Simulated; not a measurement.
Problem. CsCl (rock salt, Fm-3m) is relaxed with PBE (plane waves, PAW). What lattice parameters of the conventional cell result?

Solution. a = 7.077 Å.

Problem. Is it a metal or does it have a gap at this level?

Solution. A gap of 4.84 eV.

The first step of the workflow began from a Materials Project structure, measured or hypothetical; the Crystallography Open Database files this formula in space group No. 225, but the cells were not matched. It is not the phase usual at ambient conditions (space group No. 221). The PBE relaxation kept the symmetry of its start; its stability against distortions is not shown here. Scalar-relativistic: spin–orbit coupling is off unless named, which matters more the heavier the elements.

Potentials: the later of the program's two PAW sets.
